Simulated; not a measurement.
A distorted cell of SiS2 (SiS2 type, space group Ibam):

```yaml
crystal:
  lattice:
    - [-3.18287, 5.56346, 2.79635]
    - [3.18287, -5.56346, 2.79635]
    - [3.18287, 5.56346, -2.79635]
  atoms:
    - { symbol: S, position: [0.89640, 0.81848, 0.71488] }
    - { symbol: S, position: [0.40707, 0.70018, 0.10725] }
    - { symbol: S, position: [0.60360, 0.31848, 0.92208] }
    - { symbol: S, position: [0.10360, 0.18152, 0.28512] }
    - { symbol: Si, position: [0.75000, 0.75000, 0.00000] }
    - { symbol: Si, position: [0.25000, 0.25000, 0.00000] }
```

Method: PBE (plane waves to 420 eV, PAW, scalar-relativistic). k mesh 6×6×6 (Γ-centred), Fermi-Dirac smearing 0.05 eV. Energies are smeared free energies. Compression counts positive. SiS2 was relaxed with its symmetry unable to fall. This is the chain structure of orthorhombic SiS2 at its PBE volume, which is far too large: PBE lacks the dispersion that holds the chains together.

Task: What forces act on the atoms (eV/Å, Cartesian)?

Result: 
```
atom      Fx      Fy      Fz
----  ------  ------  ------
S1    -0.002  -0.086   0.000
S2    -0.300  -0.115   0.000
S3    -0.095  -0.115   0.000
S4    -0.089  -0.003   0.000
Si5    0.243   0.159  -0.045
Si6    0.243   0.159   0.045
```

Task: In it atom 2 sits (0.119, 0.119, 0.000) Å away from its relaxed site. What is its energy relative to the relaxed cell?

Result: 24.0 meV/cell.

(For displaced atoms, the force is minus the slope of the energy, and its curvature is a force constant, which sets phonon frequencies.)
